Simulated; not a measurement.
K2TeOF4:
```yaml
crystal:
  lattice:
    - [3.12912, -6.74349, 0.00000]
    - [3.12912, 6.74349, 0.00000]
    - [0.00000, 0.00000, 6.63470]
  atoms:
    - { symbol: K, position: [0.43837, 0.56163, 0.25000] }
    - { symbol: K, position: [0.56163, 0.43837, 0.75000] }
    - { symbol: K, position: [0.75363, 0.24637, 0.25000] }
    - { symbol: K, position: [0.24637, 0.75363, 0.75000] }
    - { symbol: Te, position: [0.10588, 0.89412, 0.25000] }
    - { symbol: Te, position: [0.89412, 0.10588, 0.75000] }
    - { symbol: O, position: [0.76116, 0.23884, 0.75000] }
    - { symbol: O, position: [0.23884, 0.76116, 0.25000] }
    - { symbol: F, position: [0.12913, 0.35095, 0.53448] }
    - { symbol: F, position: [0.87087, 0.64905, 0.46552] }
    - { symbol: F, position: [0.87087, 0.64905, 0.03448] }
    - { symbol: F, position: [0.12913, 0.35095, 0.96552] }
    - { symbol: F, position: [0.35095, 0.12913, 0.46552] }
    - { symbol: F, position: [0.64905, 0.87087, 0.53448] }
    - { symbol: F, position: [0.64905, 0.87087, 0.96552] }
    - { symbol: F, position: [0.35095, 0.12913, 0.03448] }
```

Relaxed with r²SCAN.

Give charges and volumes of the independent atoms from Bader basins, r²SCAN (plane waves, PAW).



| atom | Bader charge (e) | Bader volume (Å³) |
|---|---|---|
| K1 | +0.90 | 19.0 |
| K3 | +0.91 | 20.5 |
| Te5 | +2.54 | 17.9 |
| O7 | -1.21 | 17.8 |
| F9 | -0.79 | 16.2 |

Space group Cmcm. The first step of the workflow began from a Materials Project structure, measured or hypothetical; the Crystallography Open Database files this formula in space group No. 63, but the cells were not matched. Whether it is the stable phase at ambient conditions was not checked. Symmetry was held in the r²SCAN relaxation; its stability against distortions is not shown here. Scalar-relativistic: spin–orbit coupling is off unless named, which matters more the heavier the elements.

Potentials: the later of the program's two PAW sets.
